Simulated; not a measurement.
An input:

Input:
```yaml
crystal:
  lattice:
    - [2.024298665, 1.1687293792, 6.7408986402]
    - [-2.024298665, 1.1687293792, 6.7408986402]
    - [0.0, -2.3374587583, 6.7408986402]
  atoms:
    - { symbol: La, position: [0.7418496886, 0.7418496886, 0.7418496886] }
    - { symbol: La, position: [0.2581503114, 0.2581503114, 0.2581503114] }
    - { symbol: O, position: [0.6227760889, 0.6227760889, 0.6227760889] }
    - { symbol: O, position: [0.3772239111, 0.3772239111, 0.3772239111] }
    - { symbol: F, position: [0.8706370432, 0.8706370432, 0.8706370432] }
    - { symbol: F, position: [0.1293629568, 0.1293629568, 0.1293629568] }
kpoints:
  mp_grid: { grid: [8, 8, 8] }
  band_path:
    path:
      - [[0.0, 0.0, 0.0], [0.5, 0.5, 0.5], [0.8132931786, 0.1867068214, 0.5]]  # Γ-T-H_2
      - [[0.5, -0.1867068214, 0.1867068214], [0.5, 0.0, 0.0], [0.0, 0.0, 0.0], [0.3433534107, -0.3433534107, 0.0]]  # H_0-L-Γ-S_0
      - [[0.6566465893, 0.0, 0.3433534107], [0.5, 0.0, 0.5], [0.0, 0.0, 0.0]]  # S_2-F-Γ
      - [VBM, CBM]
    npoints: 16
hamiltonian:
  xc: r2scan
  pseudopotentials: { paw: { folder: ./paw }, kind: paw }
scf:
  n_extra_bands: 12
  convergence: { dr2_threshold: 0.0000000001 }
  occupations: { method: fixed }
checkpoint: { write: static.run }
output:
  forces: true
  stress: true
  eigenvalues: true
  cutoff_correction: 700 eV
  dos:
    e_range: [-15.0, 12.0]
    de: 0.05
    nscf_kmesh: { grid: [12, 12, 12] }
    projected: { site_lists: { cell: [F, La, O] } }
```

### Question
How many symmetry operations and irreducible k-points will the run report?

### Answer
12 operations, 65 of 512 k-points.

### Question
With a cutoff of 500 eV, how many plane waves at Γ?

### Answer
2443.

It took very roughly 3 core-minutes on shared server cores.

Space group R-3m. The first step of the workflow began from a Materials Project structure, measured or hypothetical; the Crystallography Open Database files this formula in space group No. 166, but the cells were not matched. Its standing as an ambient phase is unchecked. The cell was relaxed with r²SCAN under the symmetry of its start; its stability against distortions is not shown here. Scalar-relativistic: spin–orbit coupling is off unless named, which matters more the heavier the elements.

Potentials: the earlier of the program's two PAW sets. The files were generated under PBE; for other functionals the program regenerates the frozen cores, and for LDA and PBEsol the local potential too.

The program is a plane-wave DFT code.
